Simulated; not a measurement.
**AlB2-type CmSn2**

The computed numbers are results of LDA, scalar-relativistic (collinear spin) in a plane-wave PAW code at 420 eV, 8×8×10 k-mesh, Gaussian smearing of 0.05 eV. The datasets are the program's generated set soft_2.

```cif
data_structure
_symmetry_space_group_name_H-M 'P6/mmm'
_symmetry_Int_Tables_number 191
_cell_length_a 5.1301
_cell_length_b 5.1301
_cell_length_c 3.3109
_cell_angle_alpha 90.000
_cell_angle_beta 90.000
_cell_angle_gamma 120.000
_cell_volume 75.46
loop_
_atom_site_label
_atom_site_type_symbol
_atom_site_symmetry_multiplicity
_atom_site_Wyckoff_symbol
_atom_site_fract_x
_atom_site_fract_y
_atom_site_fract_z
_atom_site_occupancy
Cm1 Cm 1 a 0.00000 0.00000 0.00000 1
Sn1 Sn 2 d 0.33333 0.66667 0.50000 1
```

The structure was built from a prototype; whether the compound forms in it isn't claimed.

Magnetic state: ferromagnetic, site spin moments Cm 6.65 μB.

Problem. Which orbitals carry the states at the Fermi level, and how many states are there?

Solution. Within 0.1 eV of it: Cm 5f 33 %, Cm 6d 30 %, Sn 5p 26 % (shares among the projected shells; no valence p shell of Cm is among them). The density of states at the Fermi level is about 3 states/eV per cell, averaged over 0.3 eV.

Density of states (tetrahedra, averaged over 0.3 eV; states/eV per cell of 3 atoms; energy in eV from the Fermi level; projections on Löwdin-orthogonalised atomic orbitals, summed over sites):

```csv
E,total,Cm 5f up,Cm 5f down,Sn 5p,Cm 6d up,Cm 6d down
-5.80,0.4,0.0,0.0,0.1,0.0,0.0
-5.50,0.4,0.0,0.0,0.1,0.0,0.0
-5.20,0.5,0.0,0.0,0.2,0.0,0.0
-4.90,0.5,0.0,0.0,0.3,0.0,0.0
-4.60,0.5,0.0,0.0,0.3,0.0,0.0
-4.30,0.7,0.0,0.0,0.5,0.0,0.0
-4.00,1.1,0.1,0.0,0.7,0.1,0.0
-3.70,2.1,0.2,0.0,1.3,0.3,0.1
-3.40,2.4,0.4,0.0,1.3,0.2,0.2
-3.10,3.9,2.4,0.0,1.0,0.2,0.2
-2.80,16.2,15.0,0.0,0.7,0.2,0.1
-2.50,5.1,3.7,0.0,0.9,0.1,0.1
-2.20,2.1,0.6,0.0,0.9,0.2,0.1
-1.90,1.9,0.3,0.0,0.9,0.3,0.2
-1.60,1.9,0.1,0.1,0.9,0.4,0.2
-1.30,1.5,0.1,0.1,0.8,0.3,0.2
-1.00,1.2,0.0,0.1,0.5,0.2,0.2
-0.70,1.4,0.0,0.1,0.5,0.2,0.3
-0.40,2.2,0.0,0.3,0.8,0.4,0.3
-0.10,2.9,0.0,0.7,0.8,0.5,0.4
0.20,4.6,0.0,2.5,0.7,0.7,0.3
0.50,8.9,0.0,7.0,0.6,0.6,0.3
0.80,9.2,0.0,7.6,0.6,0.3,0.4
1.10,4.8,0.0,2.8,0.6,0.5,0.5
1.40,2.5,0.0,0.6,0.6,0.4,0.4
1.70,1.8,0.0,0.3,0.5,0.4,0.3
2.00,2.9,0.0,0.2,0.8,0.9,0.4
2.30,1.6,0.0,0.1,0.5,0.4,0.3
2.60,2.3,0.0,0.2,0.7,0.4,0.5
2.90,2.5,0.0,0.1,0.7,0.5,0.6
3.20,2.1,0.0,0.0,0.6,0.8,0.3
```

Without a U the 5f levels of Cm lie too near the Fermi level, so their share of the states there, and what hangs on it, is overstated. For elements this heavy, spin–orbit coupling would shift levels and gaps; it isn't included here. The run wasn't fully tested for a lower electronic state. Site moments are of spin, integrated over atomic spheres. Only parallel moments were tried, so the real magnetic order may be another.

Timing: the run behind this (3 atoms in its input, 2 SCF iterations) took 20 s (wall time) on 4 threads (processor not recorded). The program was a development build.
